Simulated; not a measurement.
RuCl3:
```yaml
crystal:
  lattice:
    - [5.93610, 0.00000, 0.00000]
    - [-2.96805, 5.14081, 0.00000]
    - [0.00000, 0.00000, 32.00000]
  atoms:
    - { symbol: Ru, position: [0.33333, 0.66667, 0.50000] }
    - { symbol: Ru, position: [0.66667, 0.33333, 0.50000] }
    - { symbol: Cl, position: [0.65587, 0.65587, 0.54195] }
    - { symbol: Cl, position: [0.34413, 0.34413, 0.45805] }
    - { symbol: Cl, position: [0.65587, 0.00000, 0.45805] }
    - { symbol: Cl, position: [0.00000, 0.34413, 0.54195] }
    - { symbol: Cl, position: [0.00000, 0.65587, 0.45805] }
    - { symbol: Cl, position: [0.34413, 0.00000, 0.54195] }
```
The run is spin-polarised; directions of the spins, atom by atom: ↑ ↑ 0 0 0 0 0 0.
Free-standing layer in the xy plane with vacuum along z and no interaction between images.

Relaxed with r²SCAN+D4.

**Question.** All from plane-wave PAW r²SCAN+D4, unless another level is named. Give the electronic character.

**Answer.** metallic.

**Question.** Give the work function.

**Answer.** 6.11 eV.

Space group P-31m (honeycomb of octahedra). The layer was cut from a bulk entry of the Materials Project (measured or hypothetical); whether that bulk phase is the ambient one, and whether the layer has been isolated, was not checked. The cell was relaxed with r²SCAN+D4 under the symmetry of its start; whether a distortion lowers the energy is not shown. The final state is ferromagnetic, chosen from 2 collinear starts compared on a 12×12×1 mesh (ties went to the first, and starts can fall back to one state), not a proven ground state. Other orbital occupations within this spin state were not tried. No Hubbard U or spin–orbit coupling is applied. Real α-RuCl3, built of such honeycomb layers, is a spin–orbit-assisted Mott insulator, so the metallic character is not that of the real material. It belongs to the ferromagnetic state: at the same level the other order, with the two Ru spins opposed, lies higher but has a gap of 0.39 eV on the mesh. The zigzag antiferromagnetic order of real α-RuCl3 needs a larger cell and was not tried. The work function is that of the metallic state.

Potentials: the later of the program's two PAW sets.
